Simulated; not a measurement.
Given:

Relaxed CaTiO₃ (cubic perovskite):

```yaml
crystal:
  lattice:
    - [7.76428, 0.00000, 0.00000]
    - [3.88214, 3.88214, 0.00000]
    - [3.88214, 0.00000, 3.88214]
  atoms:
    - { symbol: Ca, position: [0.00000, 0.00000, 0.00000] }
    - { symbol: Ca, position: [0.50000, 0.00000, 0.00000] }
    - { symbol: Ti, position: [0.75000, 0.50000, 0.50000] }
    - { symbol: Ti, position: [0.25000, 0.50000, 0.50000] }
    - { symbol: O, position: [0.50000, 0.50000, 0.50000] }
    - { symbol: O, position: [0.00000, 0.50000, 0.50000] }
    - { symbol: O, position: [0.00000, 0.50000, 0.00000] }
    - { symbol: O, position: [0.50000, 0.50000, 0.00000] }
    - { symbol: O, position: [0.00000, 0.00000, 0.50000] }
    - { symbol: O, position: [0.50000, 0.00000, 0.50000] }
```

The atoms are displaced by Q × the pattern below (from a DFPT mode at R = (0.5, 0.5, 0.5), largest move 1; Q in Å), at fixed cell. It is one choice among 3 degenerate patterns. (q is in reciprocal vectors of the primitive cell; the cell shown is doubled to hold the pattern.)

| atom | x | y | z |
|---|---|---|---|
| Ca1 | -0.181 | 0.000 | 0.000 |
| Ca2 | 0.181 | 0.000 | 0.000 |
| O7 | 0.000 | -1.000 | 0.000 |
| O8 | 0.000 | 1.000 | 0.000 |
| O9 | 0.000 | 0.000 | -1.000 |
| O10 | 0.000 | 0.000 | 1.000 |

Atoms not listed stay in place.

Level of theory: PBE (plane waves to 420 eV, PAW, scalar-relativistic). k mesh 9×9×9 (Γ-centred), Fermi-Dirac smearing 0.05 eV. Energies are smeared free energies. CaTiO3 is run without spin polarisation. CaTiO3 was relaxed with its symmetry unable to fall. This is a high-temperature form of CaTiO3. ΔE is measured from the undisplaced structure.

The scan covers Q from -0.280 to 0.280 Å in 13 points.

### Question
Which space group does the distorted structure have?

### Answer
I4/mmm (No. 139), lowered from Pm-3m.

### Question
What is the energy change at Q = 0.280 Å?

### Answer
1820 meV/cell.

### Question
What harmonic wavenumber does the curvature at Q = 0 give?

### Answer
423 cm⁻¹.

(A displaced cell: forces are minus the slopes of the energy, force constants its curvatures, and phonons follow from these.)
